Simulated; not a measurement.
AlH3:
```yaml
crystal:
  lattice:
    - [2.17197, 1.25399, 3.92429]
    - [-2.17197, 1.25399, 3.92429]
    - [0.00000, -2.50798, 3.92429]
  atoms:
    - { symbol: Al, position: [0.50000, 0.50000, 0.50000] }
    - { symbol: Al, position: [0.00000, 0.00000, 0.00000] }
    - { symbol: H, position: [0.40264, 0.75000, 0.09736] }
    - { symbol: H, position: [0.59736, 0.25000, 0.90264] }
    - { symbol: H, position: [0.09736, 0.40264, 0.75000] }
    - { symbol: H, position: [0.90264, 0.59736, 0.25000] }
    - { symbol: H, position: [0.75000, 0.09736, 0.40264] }
    - { symbol: H, position: [0.25000, 0.90264, 0.59736] }
```

Relaxed with PBEsol. Special points in fractions of this cell's reciprocal vectors: Γ (0.000, 0.000, 0.000); T (0.500, 0.500, 0.500); H2 (0.765, 0.235, 0.500); H0 (0.500, -0.235, 0.235); L (0.500, 0.000, 0.000); S0 (0.367, -0.367, 0.000); S2 (0.633, 0.000, 0.367); F (0.500, 0.000, 0.500).

Problem. List the band energies nearest the valence-band maximum at these points for plane-wave PAW PBEsol.

Solution. In eV from the valence-band maximum; about four levels below and three above (degenerate sets whole), none deeper than 8.9 eV; points with the same levels are listed once.

| k | below | above |
|---|---|---|
| Γ | -1.49 -1.49 -0.14 -0.14 | 2.36 5.63 5.70 5.70 |
| T | -1.13 -1.13 -1.13 -1.13 | 4.94 4.94 8.04 8.04 8.04 8.04 |
| H2 | -4.21 -4.21 -0.66 -0.66 | 5.62 5.62 8.50 8.50 |
| L | -1.69 -1.69 -1.40 -1.40 | 3.77 3.77 7.26 7.26 |
| S0 | -4.47 -2.80 -2.28 -0.10 | 6.10 6.27 6.57 |
| F | -3.55 -3.21 -3.06 -0.35 | 5.47 7.62 7.78 |

Space group R-3c. The first step of the workflow began from a Materials Project structure, measured or hypothetical; the Crystallography Open Database files this formula in space group No. 167, but the cells were not matched. Its standing as an ambient phase is unchecked. The cell was relaxed with PBEsol under the symmetry of its start; its stability against distortions is not shown here.

Potentials: the later of the program's two PAW sets.
